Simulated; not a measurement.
V2O3 (corundum, R-3c) under volume change, plane-wave PAW PBE, shape and atoms relaxed at each volume.

| V (Å³/atom) | E − E(relaxed) (meV/atom) | P (GPa) |
|---|---|---|
| 8.855 | 66.1 | 26.28 |
| 9.147 | 27.7 | 16.08 |
| 9.439 | 6.5 | 7.40 |
| 9.731 | 0.0 | 0.00 |
| 10.023 | ? | ? |
| 10.315 | 22.3 | -11.59 |
| 10.607 | ? | ? |

Some entries are withheld; supply them.


- 10.023, E − E(relaxed) (meV/atom): 5.9
- 10.023, P (GPa): -6.29
- 10.607, E − E(relaxed) (meV/atom): 47.5
- 10.607, P (GPa): -15.93

What does a third-order Birch–Murnaghan fit give for V₀, B₀ and B′?

V₀ = 9.73 Å³/atom, B₀ = 225 GPa, B′ = 4.5.

The cell was relaxed with PBE under the symmetry of its start. Spin order of the final state: ferromagnetic, chosen from 5 collinear starts compared on coarse meshes (ties went to the first, and starts can fall back to one state), not a proven ground state. No Hubbard U is applied.

Potentials: the earlier of the program's two PAW sets.
